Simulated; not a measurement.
2 cells of PbAu₃

Method: PBE, scalar-relativistic, point nuclei, basis target 0.025 meV an atom; all-electron LAPW (development build of 0.2). Zone sampling is far from converged. Atoms are numbered as listed.

Cell A: PbAu3 in a generated model structure, strained or displaced out of its symmetry, 21.38 Å³ an atom. Sampling: 2×2×2 (shift 0.5, 0.5, 0.5) k-points, Fermi–Dirac smearing of 0.15 eV. No spin polarisation.

```
Pb Au
1.0
     4.38013    0.05654    0.00094
     0.05654    4.55906    0.00876
     0.00094    0.00876    4.28295
Pb Au
1 3
Direct
  0.92248 0.24686 0.13804
  0.94059 0.76001 0.63985
  0.53618 0.24850 0.76916
  0.43023 0.72524 0.14172
```

Cell B: PbAu3 in a generated model structure, strained or displaced out of its symmetry, 19.87 Å³ an atom. Sampling: 2×2×2 (shift 0.5, 0.5, 0.5) k-points, Fermi–Dirac smearing of 0.15 eV. No spin polarisation.

Lattice in Å, fractional positions:
```yaml
crystal:
  lattice:
    - [4.39601, -0.09816, 0.07267]
    - [-0.09816, 4.18310, -0.07401]
    - [0.07267, -0.07401, 4.32749]
  atoms:
    - { symbol: Pb, position: [0.16114, 0.56437, 0.24414] }
    - { symbol: Au, position: [0.16673, 0.03523, 0.78241] }
    - { symbol: Au, position: [0.64564, 0.56009, 0.78339] }
    - { symbol: Au, position: [0.62092, 0.04471, 0.28283] }
```

Task: Order the cells by pressure, lowest first, and give each cell's largest force.

Result: B: 10.12 GPa, 1.45 eV/Å; A: 12.18 GPa, 7.35 eV/Å.

In full, cell A:

Forces in eV/Å:
```
Pb1  5.364 -0.032  5.029
Au2  0.124  0.016 -0.603
Au3 -4.761 -0.275 -4.858
Au4 -0.727  0.291  0.432
```

Stress tensor (GPa, compression positive), pressure 12.18 GPa:
```
16.57 -1.35 13.80
-1.35  4.56  1.61
13.80  1.61 15.41
```

In full, cell B:

```tsv
atom	Fx (eV/Å)	Fy (eV/Å)	Fz (eV/Å)
Pb1	-0.967	-0.724	0.809
Au2	-0.257	0.324	-0.415
Au3	0.568	-0.194	-0.509
Au4	0.657	0.594	0.115
```

Pressure 10.12 GPa; stress xx yy zz yz xz xy (GPa, compression positive): 10.13 10.22 10.00 -0.08 -0.90 1.18.

Of two timed runs behind this (PBE single point; inputs of 4 atoms), the shorter needed 89 s of wall time and the longer 2.9 min, on one thread (processor not recorded). Launch command: `dft run in.yaml --backend cpu --pin off --plain --threads 1 --events-out e.ndjson --runs-dir o`. The hosts were shared with other jobs.
